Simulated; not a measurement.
Input:

Input:
```yaml
crystal:
  lattice:
    - [3.2739214554, 0.0, 0.0]
    - [-1.6369607277, 2.8352991504, 0.0]
    - [0.0, 0.0, 36.0]
  periodic: [true, true, false]
  atoms:
    - { symbol: O, position: [0.3333333333, 0.6666666667, 0.4357419926] }
    - { symbol: Hf, position: [0.6666666667, 0.3333333333, 0.4616937744] }
    - { symbol: C, position: [0.0, 0.0, 0.5] }
    - { symbol: Hf, position: [0.3333333333, 0.6666666667, 0.5383062256] }
    - { symbol: O, position: [0.6666666667, 0.3333333333, 0.5642580074] }
kpoints:
  mp_grid: { grid: [12, 12, 1] }
basis: { xc_grid: 2 }
hamiltonian:
  xc: pbe
  pseudopotentials: { kind: paw }
scf:
  occupations: { method: gaussian, width: 0.01 }
relax:
  f_tol: 0.002
  max_steps: 80
  cell: { stress_2d_tol: 0.01 }
output:
  eigenvalues: true
```

Output (shortened):

```
Pseudopotential: O, paw, valence charge 6
Pseudopotential: Hf, paw, valence charge 26
Pseudopotential: C, paw, valence charge 4
Functional definition: PBE
Crystal: 5 atoms, lattice volume = 334.172 Å³
Basis set: ecut = 420 eV, 6661 PW (Γ), exchange–correlation on 48×48×486 points (8 copies of the dense FFT grid, shifted against one another)
Bands: 41, of which v1, the nominal top of the filled ones, is band 34 counted from 1 (33 counted from 0)
Symmetry: 12 space group operations
Space group: P-3m1 (ITA 164), of the structure as read, at distance tolerance 6.9e-5 Å
k-points: 19 of 144
SCF iter   1: F=—  HF=-32834.915465 eV  |F-HF|=—  |Δ(HF+E_count)|=         —  Δρ=2.49e-3  dr2=3.50e-2  ethr=1.77e-3  ⟨swp⟩=12.2  Hψ=4697  notcnv=0
preconditioner: auto → Resta (q_TF=auto, 2.092 Å⁻¹)
SCF iter   2: F=—  HF=-32834.912482 eV  |F-HF|=—  |Δ(HF+E_count)|=   2.98e-3  Δρ=1.99e-3  dr2=1.63e-2  ethr=5.14e-5  ⟨swp⟩=5.1  Hψ=2169  notcnv=0  defer=19
SCF iter   3: F=—  HF=-32834.910093 eV  |F-HF|=—  |Δ(HF+E_count)|=   2.39e-3  Δρ=7.19e-4  dr2=1.71e-3  ethr=2.40e-5  ⟨swp⟩=4.1  Hψ=1596  notcnv=0  defer=19
SCF iter   4: F=—  HF=-32834.910354 eV  |F-HF|=—  |Δ(HF+E_count)|=   2.61e-4  Δρ=2.33e-4  dr2=1.55e-4  ethr=2.51e-6  ⟨swp⟩=3.4  Hψ=1731  notcnv=0  defer=19
SCF iter   5: F=—  HF=-32834.910370 eV  |F-HF|=—  |Δ(HF+E_count)|=   1.64e-5  Δρ=8.65e-5  dr2=1.45e-5  ethr=2.27e-7  ⟨swp⟩=3.4  Hψ=1784  notcnv=0  defer=19
SCF iter   6: F=—  HF=-32834.910414 eV  |F-HF|=—  |Δ(HF+E_count)|=   4.38e-5  Δρ=3.96e-5  dr2=5.16e-6  ethr=2.13e-8  ⟨swp⟩=3.3  Hψ=1899  notcnv=0  defer=19
SCF iter   7: F=—  HF=-32834.910412 eV  |F-HF|=—  |Δ(HF+E_count)|=   1.48e-6  Δρ=1.03e-5  dr2=2.67e-7  ethr=7.59e-9  ⟨swp⟩=3.4  Hψ=1838  notcnv=0  defer=19
SCF iter   8: F=-32834.910412 eV  HF=-32834.910412 eV  |F-HF|=2.63e-8  |Δ(HF+E_count)|=   3.16e-8  Δρ=5.31e-6  dr2=7.81e-8  ethr=1.47e-10  ⟨swp⟩=20.1  Hψ=5613  notcnv=0
SCF 1 converged in 8 iterations: F = -32834.910412 eV  dr2 = 7.81e-8
relax step   1: F+E_penalty+E_count = -32834.91041229 eV  Δ(F+E_penalty+E_count) = +0.000e0 eV  max|allowed force component| = 1.326e-3 eV/Å  Δτ_max = 0.0000 Å  P = +0.032 N/m  Ω = 334.172 Å³  fix = [c, alpha, beta]  reactions: c +0.000 N/m  (8 SCF iters, dr2 …
Crystal: 5 atoms, lattice volume = 334.251 Å³
iter 1 solved again at ethr=2.61e-9 eV; its pass at ethr=3.10e-3 eV (dr2=1.77e-6 eV) is discarded
SCF iter   1: F=—  HF=-32834.910380 eV  |F-HF|=—  |Δ(HF+E_count)|=         —  Δρ=2.04e-5  dr2=1.55e-6  ethr=2.61e-9  ⟨swp⟩=3.9  Hψ=4729  notcnv=0
preconditioner: auto → Resta (q_TF=auto, 2.092 Å⁻¹)
SCF iter   2: F=—  HF=-32834.910363 eV  |F-HF|=—  |Δ(HF+E_count)|=   1.69e-5  Δρ=8.96e-6  dr2=2.42e-7  ethr=2.28e-9  ⟨swp⟩=2.3  Hψ=1285  notcnv=0
SCF iter   3: F=—  HF=-32834.910363 eV  |F-HF|=—  |Δ(HF+E_count)|=   4.55e-8  Δρ=3.06e-6  dr2=2.35e-8  ethr=3.55e-10  ⟨swp⟩=4.1  Hψ=1932  notcnv=0
SCF iter   4: F=—  HF=-32834.910363 eV  |F-HF|=—  |Δ(HF+E_count)|=   7.06e-9  Δρ=1.85e-6  dr2=1.23e-8  ethr=3.46e-11  ⟨swp⟩=3.6  Hψ=1729  notcnv=0
SCF iter   5: F=-32834.910363 eV  HF=-32834.910363 eV  |F-HF|=7.20e-10  |Δ(HF+E_count)|=   1.30e-9  Δρ=4.61e-7  dr2=8.47e-10  ethr=1.81e-12  ⟨swp⟩=8.0  Hψ=5473  notcnv=0
SCF 2 converged in 5 iterations: F = -32834.910363 eV  dr2 = 8.47e-10
relax step   2: F+E_penalty+E_count = -32834.91036263 eV  Δ(F+E_penalty+E_count) = +4.965e-5 eV  max|allowed force component| = 2.566e-3 eV/Å  Δτ_max = 0.0001 Å  P = -0.012 N/m  Ω = 334.251 Å³  energy of the carried Pulay correction = -5.074e-5 eV  fix = [c, …
Crystal: 5 atoms, lattice volume = 334.228 Å³
iter 1 solved again at ethr=3.11e-10 eV; its pass at ethr=3.10e-3 eV (dr2=2.11e-7 eV) is discarded
SCF iter   1: F=—  HF=-32834.910395 eV  |F-HF|=—  |Δ(HF+E_count)|=         —  Δρ=6.95e-6  dr2=1.76e-7  ethr=3.11e-10  ⟨swp⟩=4.4  Hψ=5241  notcnv=0
preconditioner: auto → Resta (q_TF=auto, 2.092 Å⁻¹)
SCF iter   2: F=—  HF=-32834.910378 eV  |F-HF|=—  |Δ(HF+E_count)|=   1.67e-5  Δρ=2.61e-6  dr2=2.24e-8  ethr=2.59e-10  ⟨swp⟩=2.6  Hψ=1029  notcnv=0
SCF iter   3: F=—  HF=-32834.910378 eV  |F-HF|=—  |Δ(HF+E_count)|=   2.62e-9  Δρ=1.42e-6  dr2=3.91e-9  ethr=3.30e-11  ⟨swp⟩=3.1  Hψ=1583  notcnv=0
SCF iter   4: F=—  HF=-32834.910378 eV  |F-HF|=—  |Δ(HF+E_count)|=  1.31e-10  Δρ=5.62e-7  dr2=1.04e-9  ethr=5.75e-12  ⟨swp⟩=3.6  Hψ=1705  notcnv=0
SCF iter   5: F=-32834.910378 eV  HF=-32834.910378 eV  |F-HF|=1.24e-10  |Δ(HF+E_count)|=  2.91e-11  Δρ=2.64e-7  dr2=1.93e-10  ethr=1.00e-12  ⟨swp⟩=8.9  Hψ=4630  notcnv=0
SCF 3 converged in 5 iterations: F = -32834.910378 eV  dr2 = 1.93e-10
relax step   3: F+E_penalty+E_count = -32834.91037815 eV  Δ(F+E_penalty+E_count) = -1.551e-5 eV  max|allowed force component| = 3.633e-4 eV/Å  Δτ_max = 0.0001 Å  P =  0.000 N/m  Ω = 334.228 Å³  energy of the carried Pulay correction = -3.572e-5 eV  fix = [c, …
Crystal: 5 atoms, lattice volume = 334.228 Å³
iter 1 solved again at ethr=1.20e-7 eV; its pass at ethr=3.10e-3 eV (dr2=8.17e-5 eV) is discarded
SCF iter   1: F=—  HF=-32834.910371 eV  |F-HF|=—  |Δ(HF+E_count)|=         —  Δρ=1.23e-6  dr2=3.72e-9  ethr=1.20e-7  ⟨swp⟩=6.8  Hψ=9057  notcnv=0
preconditioner: auto → Resta (q_TF=auto, 2.092 Å⁻¹)
SCF iter   2: F=—  HF=-32834.910404 eV  |F-HF|=—  |Δ(HF+E_count)|=   3.31e-5  Δρ=9.35e-7  dr2=3.05e-9  ethr=5.47e-12  ⟨swp⟩=7.6  Hψ=4054  notcnv=0
SCF iter   3: F=—  HF=-32834.910404 eV  |F-HF|=—  |Δ(HF+E_count)|=  7.20e-10  Δρ=5.18e-7  dr2=6.42e-10  ethr=4.48e-12  ⟨swp⟩=2.5  Hψ=1052  notcnv=0
SCF iter   4: F=—  HF=-32834.910404 eV  |F-HF|=—  |Δ(HF+E_count)|=  1.75e-10  Δρ=2.81e-7  dr2=1.70e-10  ethr=9.44e-13 (applied; sched 1.00e-12)  ⟨swp⟩=2.5  Hψ=1630  notcnv=0
SCF iter   5: F=—  HF=-32834.910404 eV  |F-HF|=—  |Δ(HF+E_count)|=  5.82e-11  Δρ=1.43e-7  dr2=9.89e-11  ethr=2.50e-13 (applied; sched 1.00e-12)  ⟨swp⟩=3.0  Hψ=1661  notcnv=0
SCF iter   6: F=—  HF=-32834.910404 eV  |F-HF|=—  |Δ(HF+E_count)|=  5.09e-11  Δρ=5.50e-8  dr2=5.30e-12  ethr=1.45e-13 (applied; sched 1.00e-12)  ⟨swp⟩=2.8  Hψ=1630  notcnv=0
SCF iter   7: F=—  HF=-32834.910404 eV  |F-HF|=—  |Δ(HF+E_count)|=  1.09e-10  Δρ=3.39e-8  dr2=2.69e-12  ethr=7.79e-15 (applied; sched 1.00e-12)  ⟨swp⟩=3.2  Hψ=1842  notcnv=0
SCF iter   8: F=-32834.910404 eV  HF=-32834.910404 eV  |F-HF|=1.16e-10  |Δ(HF+E_count)|=  1.16e-10  Δρ=1.38e-8  dr2=3.76e-13  ethr=1.00e-12  ⟨swp⟩=7.2  Hψ=5430  notcnv=0
SCF 4 converged in 8 iterations: F = -32834.910404 eV  dr2 = 3.76e-13
relax step   4: F+E_penalty+E_count = -32834.91040450 eV  Δ(F+E_penalty+E_count) = -2.635e-5 eV  max|allowed force component| = 3.529e-4 eV/Å  Δτ_max = 0.0000 Å  P = +0.000 N/m  Ω = 334.228 Å³  fix = [c, alpha, beta]  reactions: c +0.000 N/m  stress off …
basis re-selected at this cell: Δ(F+E_penalty+E_count) = -2.635e-5 eV, ΔP = +0.001 N/m vs the last step
the relaxation is at rest under the 12 symmetry operations that the run kept from its start: a minimum is not shown …
SCF converged after 8 iterations
Free energy (F): -32834.910404 eV
Harris-Foulkes:  -32834.910404 eV  (|F-HF|=1.16e-10)
Internal energy: -32834.910404 eV  (E = F + TS)
E sigma→0 (E₀):  -32834.910404 eV
Fermi energy:    -4.843693 eV
--- Per-component energies (eV) ---
  E_band       = -1461.438080
  E_kinetic    = 1280.911598
  E_local      = -333273.440617  (includes V_loc(G=0)·N_el)
  E_nonlocal   = -2364.237587
  E_hartree    = 165452.706657
  E_xc         = -795.771021
  E_vxc        = -780.350843  (∫ρ·V_xc dr)
  E_paw        = -14269.663416  (= ΣΔE_a)
  E_vpaw       = 2770.261285  (= ΣTr[D̂ρ^β])
  E_aug_tail   = 0.004898  (compensation charges beyond the density's cutoff)
  E_ewald      = 151134.579083
  E_smearing   =  0.000000  (= −TS)
  E_closure    = 0.000000  (closes the sum)
  Σ components = -32834.910404   (vs F -32834.910404, Δ=0.00e0)
  [band-id]    e_kinetic+e_local+e_nonlocal+2·e_hartree+e_vxc+e_vpaw+e_augmentation_tail = -1461.437951   (vs E_band -1461.438080, Δ=1.29e-4)
--- Forces (eV/Å), atoms counted from 1 ---
  atom   1  O      0.00000000     0.00000000    -0.00012778
  atom   2  Hf     0.00000000     0.00000000    -0.00035288
  atom   3  C      0.00000000     0.00000000     0.00000000
  atom   4  Hf     0.00000000     0.00000000     0.00035288
  atom   5  O      0.00000000     0.00000000     0.00012778
  max |Σ_I F_I| component: 9.25e-18 eV/Å
--- 2D stress c σ (N/m, compression-positive) ---
        0.000282       0.000000       0.000000
        0.000000       0.000282       0.000000
        0.000000       0.000000       0.000000
  P = ½ c Tr σ = 0.0003 N/m
--- Band table (eV; the first three rows and the last of 19) ---
  k-point 0: bands = ["-67.1258", "-67.1103", "-36.0915", "-35.8164", "-35.6101", "-35.6101", "-35.5839", "-35.5839", "-24.0265", "-23.9333", "-17.0863", "-17.0334", "-17.0247", "-17.0247", "-17.0143", "-17.0115", "-17.0115", "-16.9836", "-16.9836", …
  k-point 1: bands = ["-67.1235", "-67.1085", "-36.0787", "-35.8224", "-35.6464", "-35.6296", "-35.6209", "-35.5907", "-23.9782", "-23.8965", "-17.0801", "-17.0315", "-17.0218", "-17.0161", "-17.0128", "-17.0123", "-17.0096", "-16.9866", "-16.9842", …
  k-point 2: bands = ["-67.1173", "-67.1036", "-36.0426", "-35.8674", "-35.7577", "-35.7097", "-35.6493", "-35.6104", "-23.8563", "-23.8025", "-17.0710", "-17.0267", "-17.0141", "-17.0125", "-17.0077", "-17.0048", "-16.9952", "-16.9875", "-16.9855", …
  k-point 18: bands = ["-67.0839", "-67.0839", "-36.1284", "-36.1284", "-36.0140", "-35.9233", "-35.7855", "-35.7855", "-23.4273", "-23.4273", "-17.0419", "-17.0155", "-17.0155", "-17.0074", "-17.0074", "-17.0043", "-16.9945", "-16.9945", "-16.9906", …
  ° read free of the cell's end (the report's vacuum.weakly_bound_levels)
--- Relaxed structure (3 steps of the walk, 3 accepted, 1 SCFs on fresh bases) ---
  F+E_penalty+E_count = -32834.91040450 eV   max|allowed force component| = 3.529e-4 eV/Å   (the final SCF, on the basis selected at the relaxed cell)
  cell:  # Å, volume = 334.2276 Å³
    - [3.2741952204087172, 0.0, 1.1456816550458585e-85]
    - [-1.6370976102043586, 2.835536237823538, -2.6377853081766405e-85]
    - [1.2597901367918785e-84, -2.62187506011216e-84, 36.0]
  atoms:
    - { symbol: O, position: [0.3333333333333333, 0.6666666666666666, 0.43574413737020756] }
    - { symbol: Hf, position: [0.6666666666666666, 0.3333333333333333, 0.46169299352142706] }
    - { symbol: C, position: [0.0, 0.0, 0.5] }
    - { symbol: Hf, position: [0.3333333333333333, 0.6666666666666666, 0.5383070064785729] }
    - { symbol: O, position: [0.6666666666666666, 0.3333333333333333, 0.5642558626297925] }
```

The layer was typed in or built on a layer type; whether it exists free-standing was not checked. The PBE relaxation kept the symmetry of its start; whether a distortion lowers the energy is not shown. No spin polarisation was allowed. Scalar-relativistic: spin–orbit coupling is off unless named, which matters more the heavier the elements.

Potentials: the later of the program's two PAW sets.

The program is a plane-wave DFT code.
